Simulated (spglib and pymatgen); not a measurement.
An unreduced description of a crystal follows.

```cif
data_F2Hg
_chemical_formula_sum 'F2 Hg1'
_space_group_name_H-M_alt 'P 1'
_space_group_IT_number 1
_cell_length_a 6.80512
_cell_length_b 3.92894
_cell_length_c 5.55636
_cell_angle_alpha 45.000
_cell_angle_beta 144.736
_cell_angle_gamma 106.779
loop_
_space_group_symop_operation_xyz
  'x, y, z'
loop_
_atom_site_label
_atom_site_type_symbol
_atom_site_fract_x
_atom_site_fract_y
_atom_site_fract_z
_atom_site_occupancy
F1 F 0.97024 0.09103 0.42699 1
F2 F 0.97024 0.09103 0.92699 1
Hg1 Hg 0.47024 0.09103 0.17699 1
```

Question: What is the symmetry of this crystal? Give space group, standard cell and sites.

Answer: Cubic, point group m-3m, Pearson symbol cF12, fluorite structure; the primitive cell holds 3 atoms. Sites, in one of the equivalent choices of origin:

Space group Fm-3m (No. 225); a = b = c = 5.556 Å, α = β = γ = 90.00°

| atom | site | symmetry | x | y | z |
|---|---|---|---|---|---|
| Hg | 4a | m-3m | 0.0000 | 0.0000 | 0.0000 |
| F | 8c | -43m | 0.2500 | 0.2500 | 0.2500 |

Structure: Materials Project mp-8177, relaxed with DFT. By spglib and pymatgen, symprec 0.01 Å.
